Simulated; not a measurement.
The relaxed structure here is a generated cell of Ti: the first start was made by placing the elements on the sites of a structure type, and the end was not matched to a known phase here, so it may be hypothetical. Known forms of Ti include space group No. 194.

One stationary structure of Ti. Space group I-43d (No. 220), AFLOW prototype A_cI16_220_c (as in Li). Level of theory: PBEsol (plane waves to 420 eV, PAW, scalar-relativistic).

Space group I-43d (No. 220); a = b = c = 6.4340 Å, α = β = γ = 90.00°

```tsv
atom	site	symmetry	x	y	z
Ti	16c	.3.	0.2298	0.2298	0.2298
```
(The calculation used a cell of 8 atoms; values per cell refer to that cell.)

Volume per atom: 16.65 Å³
Band gap: zero (metallic)
Density of states at the Fermi level: about 1.7 states/eV/atom (0.05 eV Fermi–Dirac broadening, 10×10×10 k-mesh)
Shortest distances: Ti–Ti 2.79 Å
k-mesh: 10×10×10

No spin polarisation in the result.

The run could not lower the symmetry of its start; a shaken copy of this end point relaxes with PBEsol to P6₃/mmc (No. 194), 0.06 eV/atom lower.
